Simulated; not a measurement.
CaSe:
```xyz
4
Lattice="4.1205 0.0000 0.0000 0.0000 4.1205 0.0000 0.0000 0.0000 33.0000" Properties=species:S:1:pos:R:3 pbc="T T F"
Ca     0.0000     2.0602    15.1309
Se     2.0602     0.0000    14.9173
Se     0.0000     2.0602    18.0827
Ca     2.0602     0.0000    17.8691
```
The layer is periodic in x and y and isolated along z.

Relaxed with PBE. Independent particles, no excitons; A = (ω/c) L ε₂ for a thin sheet at normal incidence, 0.1 eV broadening.

Question: Tabulate the absorbance from PBE in a plane-wave PAW code.

Answer: 

```tsv
E (eV)	A xx (%)
0.2	0.0
0.4	0.0
0.6	0.0
0.8	0.0
1.0	0.0
1.2	0.0
1.4	0.0
1.6	0.0
1.8	0.0
2.0	0.0
2.2	0.0
2.4	0.0
2.6	0.1
2.8	1.7
3.0	2.2
3.2	3.1
3.4	6.7
3.6	9.0
3.8	8.0
4.0	7.7
4.2	8.0
4.4	7.9
4.6	15.6
4.8	14.7
5.0	12.7
5.2	13.2
5.4	13.6
5.6	16.0
5.8	16.2
6.0	22.6
6.2	19.5
6.4	15.4
6.6	17.2
6.8	13.1
7.0	11.8
7.2	12.4
7.4	11.9
7.6	13.4
7.8	12.4
8.0	11.7
```

Space group P4/nmm (square). The layer was typed in or built on a layer type; whether it exists free-standing was not checked. Symmetry was held in the PBE relaxation; its stability against distortions is not shown here.

Potentials: the later of the program's two PAW sets.
